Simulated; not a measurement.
TaSi5 and its competing phases

Method: DFT PBE, scalar-relativistic, plane waves, PAW. All cells share a 420 eV cutoff and Γ-centred k meshes spaced at most about 0.3 Å⁻¹ (about 0.25 or finer for metals, 2π included). No spin polarisation.

Energies over the elements count from the elements' standard structures at the same level, with no fitted energy shifts.

All energies are static (0 K, no zero-point motion). These runs have no spin–orbit coupling, which can matter for Ta.

The competitors are the elements and 4 reference phases of this chemical system (from databases or known types: Ta2Si, Ta3Si, Ta5Si3, TaSi2), relaxed at the same level; other known phases may be missing.

The candidate was reached from: a relaxed cell, shaken at random and relaxed again.

```
Ta Si
1.0
     2.40097   -3.88366    0.00000
     2.40097    3.88366    0.00000
    -0.60492    0.00000    4.86046
Ta Si
1 5
Direct
  0.90710 0.90710 0.04349
  0.72707 0.34118 0.73064
  0.63187 0.29616 0.22194
  0.29616 0.63187 0.22194
  0.34118 0.72707 0.73064
  0.11094 0.11094 0.55972
```

Question: Into what would it decompose?

Answer: Its formation energy is 0.104 eV/atom. The lowest competing mixture at this composition is this:

| phase | space group | source | share of atoms | ΔE_f (eV/atom) |
| --- | --- | --- | --- | --- |
| Si | - | element | 0.5000 | -0.0007 |
| TaSi2 | P6_422 (No. 181) | COD | 0.5000 | -0.479 |

The lowest database cell of Si (-0.0007) lies slightly below the reference, hence the non-zero entry.

The mixture lies at -0.240 eV/atom, and the candidate lies 0.34 eV/atom above it. The candidate matches no cell in the subsets of the Crystallography Open Database and the Materials Project at hand. A phase this far over the hull is unlikely to be made. It holds Si–Si bonds in all directions (shortest 2.48 Å).
